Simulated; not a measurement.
# PaRh3 (AuCu3-type structure)

Method: PBEsol, scalar-relativistic; collinear spin; PAW, 420 eV, 8×8×8 k-mesh, Gaussian smearing of 0.05 eV. The datasets are the program's generated set soft_2.

```
Pa Rh
1.0
     3.99885    0.00000    0.00000
     0.00000    3.99885    0.00000
     0.00000    0.00000    3.99885
Pa Rh
1 3
Direct
  0.00000 0.00000 0.00000
  0.00000 0.50000 0.50000
  0.50000 0.50000 0.00000
  0.50000 0.00000 0.50000
```

The start was a prototype's sites filled with these elements; the Crystallography Open Database holds the compound in this structure.

Magnetic state: non-magnetic, site spin moments none.

The cell has space group Pm-3m (read at 0.01 Å). In it the stress is 0.01, 0.01, 0.01, 0.00, 0.00, 0.00 GPa and the largest force component 0.000 eV/Å. Each change below starts from this cell, without further relaxation. Stress is in GPa, positive in compression, in the order xx, yy, zz, yz, xz, xy; energies are counted from the cell above and are free energies with the smearing's entropy, which match forces and stress in a metal.

Question: What happens when atom 1 (Pa) is moved by 0.02 Å along z?

Answer: The energy changes by 1.7 meV per cell, and the force on it along the shift is -0.169 eV/Å (−F/u = 8.46 eV/Å²). Stress: 0.03, 0.03, 0.03, 0.00, 0.00, 0.00.
| atom | Fx (eV/Å) | Fy | Fz |
| --- | --- | --- | --- |
| Pa1 | 0.000 | 0.000 | -0.169 |
| Rh2 | 0.000 | 0.000 | 0.076 |
| Rh3 | 0.000 | 0.000 | 0.017 |
| Rh4 | 0.000 | 0.000 | 0.076 |
In a harmonic crystal the energy would rise by −½F·u = ½ × 8.46 × 0.02² eV = 1.7 meV, which matches.

Question: What stress follows from an engineering strain of -1 % in xx, atoms carried along?

Answer: 3.74, 1.83, 1.83, 0.00, 0.00, 0.00 GPa; the energy changes by 7.4 meV per cell.
The change of the stress over the strain gives a clamped-atom stiffness of about 373 GPa for this component, a secant value that lies under the elastic constant in tension and over it in compression, by several per cent for each per cent of strain.
In a harmonic crystal the energy would rise by V(½Cε² − σ₀ε), with σ₀ the stress of the unstrained cell, = 7.5 meV, which matches.

For elements this heavy, spin–orbit coupling would shift levels and gaps; it isn't included here. The starting moments died out; a magnetic state reached from other starts isn't excluded.

Cost: 3 timed runs behind this (inputs of 4 atoms) took 16 to 24 s of wall time each, on 4 threads (processor not recorded). The program was a development build.
